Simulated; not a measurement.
Consider the following.

V2SiN:
```cif
data_N2Si2V4
_chemical_formula_sum 'V4 Si2 N2'
_space_group_name_H-M_alt 'P63/mmc'
_space_group_IT_number 194
_space_group_name_Hall '-P 6c 2c'
_cell_length_a 2.89278
_cell_length_b 2.89278
_cell_length_c 12.00839
_cell_angle_alpha 90.000
_cell_angle_beta 90.000
_cell_angle_gamma 120.000
loop_
_atom_site_label
_atom_site_type_symbol
_atom_site_symmetry_multiplicity
_atom_site_Wyckoff_symbol
_atom_site_fract_x
_atom_site_fract_y
_atom_site_fract_z
_atom_site_occupancy
V1 V 4 f 0.33333 0.66667 0.08936 1
Si1 Si 2 d 0.66667 0.33333 0.25000 1
N1 N 2 a 0.00000 0.00000 0.00000 1
```

This is the PBEsol-relaxed structure.

Problem. All from DFT-PBEsol with PAW potentials, unless another level is named. Give the electronic character.

Solution. metallic (no gap).

Problem. Give the density of states at the Fermi level.

Solution. 0.98 states/eV per atom (mean over ±0.08 eV).

Problem. Predict the formation energy from the elements (no fitted shifts).

Solution. -0.91 eV/atom.

Space group P6_3/mmc. The start of the workflow was typed in or built on a structure type; neither database checked (COD, Materials Project) lists it. Its standing as an ambient phase is unchecked. The cell was relaxed with PBEsol under the symmetry of its start; whether a distortion lowers the energy is not shown. The workflow began spin-polarised and lost its moments. The references are the lowest solids computed at this level, not always the standard phases (solids in place of the gases).

Potentials: the later of the program's two PAW sets.
